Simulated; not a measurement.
AlN (rock salt, Fm-3m), DFT-PBEsol with PAW potentials, all energies at zero smearing, with the estimated change up to a 700 eV cutoff added, with one set of potentials and settings (totals compare only within such a set). Cell of 2 atoms (1 Al, 1 N): -905.758 eV.

| element | reference phase | E (eV/atom) |
|---|---|---|
| Al | Fm-3m, 1 atoms in the cell | -524.5507 |
| N | P2_13, 8 atoms in the cell | -378.4882 |

Formation energy per atom, worked out: (-905.758 − 1×(-524.5507) − 1×(-378.4882))/2 = -1.360 eV/atom (-131 kJ per mol of atoms), at 0 K, without zero-point energy or fitted corrections.

This is a known high-pressure phase of the composition, computed here at zero pressure and temperature. The PBEsol relaxation kept the symmetry of its start; phonons on a q-mesh show no instability. The references are the lowest solids computed at this level, not always the standard phases (solids in place of the gases).

Potentials: the later of the program's two PAW sets.
